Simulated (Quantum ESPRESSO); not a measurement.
SrCa2PN, space group P4/mmm (No. 123):

```xyz
5
Lattice="4.7428 0.0000 0.0000 0.0000 5.0468 0.0000 0.0000 0.0000 4.7428" Properties=species:S:1:pos:R:3 pbc="T T T"
Sr     2.3714     0.0000     2.3714
Ca     0.0000     2.5234     2.3714
Ca     2.3714     2.5234     0.0000
P      0.0000     0.0000     0.0000
N      2.3714     2.5234     2.3714
```
The cell was made here from a computed Materials Project entry: one of 3 Ca replaced by Sr, cell and atoms relaxed (PBE without dispersion, pw.x of a modified build of Quantum ESPRESSO, symmetry kept). The parent is Ca3PN in Pm-3m; whether this form has been observed was not checked. The swapped cell is a model, not a known phase. Stability against distortions was not tested.

```
site  Wyckoff letter  site symmetry
----  --------------  -------------
Sr                 c          4/mmm
Ca                 e            mmm
P                  a          4/mmm
N                  d          4/mmm
```

Cores are frozen. Against all-electron runs on small test molecules, this scheme's |Vzz| missed by under 1 % on N. Sr, Ca, P had no test against all-electron runs.

Q: Where does symmetry force the field gradient to vanish or to be axial, and what does the PAW reconstruction of the field gradient on a scalar-relativistic PBE ground state (Quantum ESPRESSO, JTH datasets) give?

A: 
| site | by symmetry | Vzz (a.u.) | η_Q |
|---|---|---|---|
| Sr | axial, η = 0 (an axis of order 3 or more) | -1.892 | 0.00 |
| Ca | η is free | -1.194 | 0.02 |
| P | axial, η = 0 (an axis of order 3 or more) | 0.302 | 0.00 |
| N | axial, η = 0 (an axis of order 3 or more) | -0.055 | 0.00 |
